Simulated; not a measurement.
Starting cell, hypothetical Pd (diamond):

```xyz
4
Lattice="0.0000 5.8092 5.8092 2.9046 2.9046 5.8092 2.9046 2.9046 0.0000" Properties=species:S:1:pos:R:3 pbc="T T T"
Pd     4.3569     4.3569     4.3569
Pd     4.3569     7.2615     7.2615
Pd     2.9046     8.7138     8.7138
Pd     2.9046     5.8092     5.8092
```

The atoms are displaced by Q × the pattern below (from a DFPT mode at X = (0.5, 0.5, 0.0), largest move 1; Q in Å), at fixed cell. It is one choice among 2 degenerate patterns. (q is in reciprocal vectors of the primitive cell; the cell shown is doubled to hold the pattern.)

| atom | x | y | z |
|---|---|---|---|
| Pd1 | -0.995 | -0.098 | 0.000 |
| Pd2 | 0.995 | 0.098 | 0.000 |
| Pd3 | -0.098 | -0.995 | 0.000 |
| Pd4 | 0.098 | 0.995 | 0.000 |

These are PBE (plane waves to 420 eV, PAW, scalar-relativistic) values and carry that method's errors. k mesh 14×14×14 (Γ-centred), Fermi-Dirac smearing 0.05 eV. E stands for the smeared free energy. With partly filled bands, energies and forces of such displacements shift with the k mesh and the smearing. Pd is run without spin polarisation. Pd was placed on the diamond prototype; in this space group it isn't among the measured cells at hand, so it is a hypothetical phase, unless it forms under other conditions; the measured ambient cells at hand have space group No. 225. Pd was relaxed with its symmetry unable to fall. The zero of ΔE is the undisplaced structure. The last digit holds for this mesh only.

```
Q (Å)   ΔE (meV/cell)
------  -------------
-0.660         -656.5
-0.550         -547.6
-0.440         -408.6
-0.330       withheld
-0.220         -122.4
-0.110          -31.4
0.000             0.0
0.110           -31.4
0.220          -122.4
0.330        withheld
0.440          -408.6
0.550          -547.6
0.660          -656.5
```

Fit an even polynomial form (powers 2, 4, 6) to the given rows and predict ΔE at Q = 0.330.

Least squares on the 11 given rows: ΔE = (-2713)·Q² + (3442)·Q⁴ + (-1547)·Q⁶, in meV/cell with Q in Å; root-mean-square residual 0.86 meV/cell. At 0.330 the fit gives -256.6 meV/cell; the calculation gives -257.4 meV/cell, so the interpolation is off by 0.8 (+0.3 %). The quadratic term alone would give -295.4 meV/cell: it is negative, as the undisplaced cell is unstable along this move.

(A displaced cell: forces are minus the slopes of the energy, force constants its curvatures, and phonons follow from these.)
